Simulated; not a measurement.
## Na₃IO: reading a single point

```
CELL_PARAMETERS angstrom
4.74685 0.00000 0.00000
0.00000 4.74685 0.00000
0.00000 0.00000 4.74685
ATOMIC_POSITIONS crystal
O 0.00000 0.00000 0.00000
I 0.50000 0.50000 0.50000
Na 0.50000 0.00000 0.00000
Na 0.00000 0.50000 0.00000
Na 0.00000 0.00000 0.50000
```

The numbers come from plane-wave PAW DFT: PBE, no spin polarisation, 420 eV, 6×6×6 Γ-centred k points, fermi-dirac occupations (width 0.1 eV). Nothing was relaxed.

- Charges: Bader charges in e: Na +0.83, I -0.91, O -1.57. In the mean Na gives up most and O takes most.
- Electronic structure: The gap is 1.98 eV, direct at the points sampled. A semilocal functional usually gives too small a gap.
- Formation energy: -1.25 eV an atom against the elements' usual phases (free molecules for gases, crystals otherwise, with no correction for O₂ or N₂), so it is bound against them; other compounds may still compete. Relaxing would lower it.
- Band edges: Within 0.7 eV of the edges, the states project mainly on O p (87 %) below the gap and on Na s (67 %) above it.

Origin: a known structure type with other elements, at an estimated volume, so it need not be a known compound. 

Cost: the run behind this (5 atoms in its input) took 22 s of wall time on one thread (processor not recorded). The program was a development build.
